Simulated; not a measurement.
Relaxed HfSiO₄ (zircon type, space group I4_1/amd):

```
CELL_PARAMETERS angstrom
     -3.32272     3.32272     3.00709
      3.32272    -3.32272     3.00709
      3.32272     3.32272    -3.00709
ATOMIC_POSITIONS crystal
  O  0.13473 0.31893 0.81580
  O  0.61527 0.93107 0.68420
  O  0.24687 0.93107 0.31580
  O  0.50313 0.31893 0.18420
  O  0.68107 0.86527 0.18420
  O  0.06893 0.75313 0.68420
  O  0.06893 0.38473 0.31580
  O  0.68107 0.49687 0.81580
  Si 0.50000 0.50000 0.00000
  Si 0.25000 0.75000 0.50000
  Hf 0.75000 0.25000 0.50000
  Hf 0.00000 0.00000 0.00000
```

The atoms are displaced by Q × the pattern below (from a DFPT mode at Γ, largest move 1; Q in Å), at fixed cell. It is one choice among 2 degenerate patterns.

| atom | x | y | z |
|---|---|---|---|
| O1 | 0.000 | 0.764 | 0.645 |
| O2 | 0.000 | -0.764 | -0.645 |
| O3 | 0.000 | -0.764 | 0.645 |
| O4 | 0.000 | 0.764 | -0.645 |
| O5 | 0.000 | 0.003 | 0.000 |
| O6 | 0.000 | -0.003 | 0.000 |
| O7 | 0.000 | -0.003 | 0.000 |
| O8 | 0.000 | 0.003 | 0.000 |
| Si9 | 0.000 | -0.756 | 0.000 |
| Si10 | 0.000 | 0.756 | 0.000 |
| Hf11 | 0.000 | 0.017 | 0.000 |
| Hf12 | 0.000 | -0.017 | 0.000 |

The numbers are results of PBE (plane waves to 420 eV, PAW, scalar-relativistic), not measurements. k mesh 6×6×6 (Γ-centred), Fermi-Dirac smearing 0.05 eV. The energy includes the smearing's −TS. HfSiO4 is run without spin polarisation. HfSiO4 was relaxed with its symmetry unable to fall. Relaxed HfSiO4 has the space group of a phase filed in the COD or a table of measured cells, and wasn't matched to it further. Spin-orbit coupling is left out, though Hf is heavy. ΔE is measured from the undisplaced structure.

The scan covers Q from -0.180 to 0.180 Å in 13 points.

Task: Which space group does the distorted structure have?

Result: C2/m (No. 12), lowered from I4_1/amd.

Task: Is the energy the same for equal positive and negative displacements?

Result: Even: the same for both signs.

Task: Is this a single well or a double well?

Result: A single well with its minimum at or next to zero displacement.

Task: What is the energy change at Q = 0.180 Å?

Result: 5424 meV/cell.

Task: What harmonic wavenumber does the curvature at Q = 0 give?

Result: 889 cm⁻¹.

(A displaced cell: forces are minus the slopes of the energy, force constants its curvatures, and phonons follow from these.)
